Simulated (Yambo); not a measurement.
**Optical response of SiO₂**

```
SiO2
1.0
    5.23281     0.00000     0.00000
   -2.61640     4.53175     0.00000
    0.00000     0.00000     8.53982
O Si
8 4
Cartesian
 -1.30820   2.26587   0.00000
  2.61640   0.00000   4.26991
  1.30820   2.26587   0.00000
 -1.30820   2.26587   4.26991
  2.61640   0.00000   0.00000
  1.30820   2.26587   4.26991
  2.61640   1.51058   6.40487
  0.00000   3.02116   2.13496
  2.61640   1.51058   8.00659
  0.00000   3.02116   0.53323
  0.00000   3.02116   3.73668
  2.61640   1.51058   4.80314
```

Yambo, RPA with local fields on LDA bands; 3×3×2 mesh, 149 bands, 3 Ry local-field block, 0.2 eV broadening; field along x.

```csv
E (eV),Im ε,Re ε,"Im ε, independent particles"
0.0,0.00,2.04,0.00
0.4,0.00,2.04,0.00
0.8,0.00,2.04,0.00
1.1,0.00,2.05,0.00
1.5,0.00,2.06,0.00
1.9,0.01,2.07,0.01
2.2,0.01,2.08,0.01
2.6,0.01,2.09,0.01
3.0,0.01,2.11,0.01
3.4,0.01,2.13,0.01
3.8,0.01,2.15,0.02
4.1,0.02,2.18,0.02
4.5,0.02,2.22,0.02
4.9,0.02,2.26,0.03
5.2,0.03,2.30,0.03
5.6,0.04,2.36,0.04
6.0,0.05,2.44,0.05
6.4,0.07,2.54,0.08
6.8,0.11,2.65,0.12
7.1,0.23,2.83,0.24
7.5,0.43,2.85,0.46
7.9,0.48,3.10,0.54
8.2,0.90,3.03,1.00
8.6,1.11,3.41,1.27
9.0,2.11,3.08,2.38
9.4,1.99,2.21,2.22
9.8,1.66,1.89,1.84
10.1,1.43,1.87,1.57
10.5,1.43,2.24,1.64
10.9,1.77,2.15,2.16
11.2,2.17,1.57,2.50
11.6,1.66,1.25,1.92
12.0,1.41,0.98,1.51
12.4,1.13,1.26,1.24
12.8,1.07,1.33,1.18
13.1,1.10,1.56,1.28
13.5,1.26,1.47,1.46
13.9,1.27,1.72,1.58
14.2,1.75,1.54,2.15
14.6,1.57,0.98,1.86
15.0,1.36,1.13,1.64
15.4,1.48,0.98,1.77
15.8,1.42,1.06,1.75
16.1,1.50,0.86,1.82
16.5,1.48,0.88,1.72
16.9,1.40,0.41,1.53
17.2,1.15,0.45,1.33
17.6,1.04,0.47,1.21
18.0,0.97,0.36,1.07
18.4,0.70,0.47,1.06
18.8,0.67,0.63,1.13
19.1,0.68,0.70,1.20
19.5,0.74,0.70,1.13
19.9,0.65,0.64,0.99
```

Peak heights and small wiggles depend on the k mesh. Convergence of the RPA response with its 3×3×2 mesh was not tested. No excitonic effects at this level.

Geometry of the Materials Project entry, not relaxed at this level.

This is not the ordinary phase of the substance.
